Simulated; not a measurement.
AlB2:
```xyz
3
Lattice="2.9955 0.0000 0.0000 -1.4977 2.5941 0.0000 0.0000 0.0000 3.2622" Properties=species:S:1:pos:R:3 pbc="T T T"
Al     0.0000     0.0000     0.0000
B      1.4977     0.8647     1.6311
B      0.0000     1.7294     1.6311
```

Relaxed with r²SCAN.

Task: Map the electron localisation function on the plane through (0.000, 0.000, 0.000) spanned by u = [0, 0, 1] and v = [1, -1, 0] in lattice vectors, from DFT-r²SCAN with PAW potentials.

Result: x is the fraction of u, y of v (the angle between them is 90°; rows are the nearest grid lines); atoms in the plane: Al at (0.00, 0.00), B at (0.50, 0.67), B at (0.50, 0.33).
```
|00001110001110000|
|00001111011110000|
|00023322122332000|
|00245544344554200|
|34567776667776543|
|33567765456776533|
|33467641114676433|
|23466520002566432|
|23466510001566432|
|23467631013676432|
|33567876667876533|
|33568999999986533|
|33568999999986533|
|33567876667876533|
|23467631013676432|
|23466510001566432|
|23466520002566432|
|33467641114676433|
|33567765456776533|
|34567776667776543|
|00245544344554200|
|00023322122332000|
|00001111011110000|
|00001110001110000|
```
Scale: ten equal steps from 0.000 (start of '0') to 0.837 (end of '9'), in the order '0123456789'; x runs from 0.000 to 1.00, y from 0.000 (bottom) to 1.00 (top).

The density is the valence pseudo-density with augmentation charge, so density and ELF within about 1 Å of a nucleus are not all-electron values.

Space group P6/mmm. The r²SCAN relaxation kept the symmetry of its start; of distortions, only those at the zone centre were tested.

Potentials: the later of the program's two PAW sets.
